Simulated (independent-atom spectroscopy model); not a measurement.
# X-ray reflectivity of Cr / SiO₂

Calculated: specular X-ray reflectivity by Parratt recursion with Névot-Croce roughness and Henke factors; no beam divergence or background; θ is the grazing angle of incidence, not 2θ. Photon energy 8047.8 eV; layers from the top.

| layer | density (g/cm³) | thickness (nm) | roughness of its top (nm) |
| --- | --- | --- | --- |
| Cr | 6.93 | 5.17 | 0.66 |
| SiO₂ | 2.2 | substrate | 0.92 |

(θ (°), log₁₀ R): (0.100, -0.03), (0.150, -0.05), (0.200, -0.08), (0.250, -0.28), (0.300, -0.44), (0.350, -0.60), (0.400, -0.78), (0.450, -0.96), (0.500, -1.16), (0.550, -1.37), (0.600, -1.60), (0.650, -1.85), (0.700, -2.13), (0.750, -2.44), (0.800, -2.78), (0.850, -3.15), (0.900, -3.48), (0.950, -3.63), (1.000, -3.61), (1.050, -3.55), (1.100, -3.52), (1.150, -3.53), (1.200, -3.57), (1.250, -3.65), (1.300, -3.75), (1.350, -3.87), (1.400, -4.02), (1.450, -4.18), (1.500, -4.37), (1.550, -4.56), (1.600, -4.76), (1.650, -4.94), (1.700, -5.10), (1.750, -5.23), (1.800, -5.32), (1.850, -5.39), (1.900, -5.45), (1.950, -5.53), (2.000, -5.61), (2.050, -5.70), (2.100, -5.81), (2.150, -5.93), (2.200, -6.06), (2.250, -6.20), (2.300, -6.35), (2.350, -6.49), (2.400, -6.64), (2.450, -6.79), (2.500, -6.93), (2.550, -7.07), (2.600, -7.20), (2.650, -7.33), (2.700, -7.45), (2.750, -7.58), (2.800, -7.71), (2.850, -7.84), (2.900, -7.97), (2.950, -8.11), (3.000, -8.26), (3.050, -8.40)

The reflectivity stays below one half from 0.3° on. Away from its ends the grid shows 1 minimum deeper than 0.02 in log₁₀ R, and log₁₀ R is -8.4 at 3.05°.
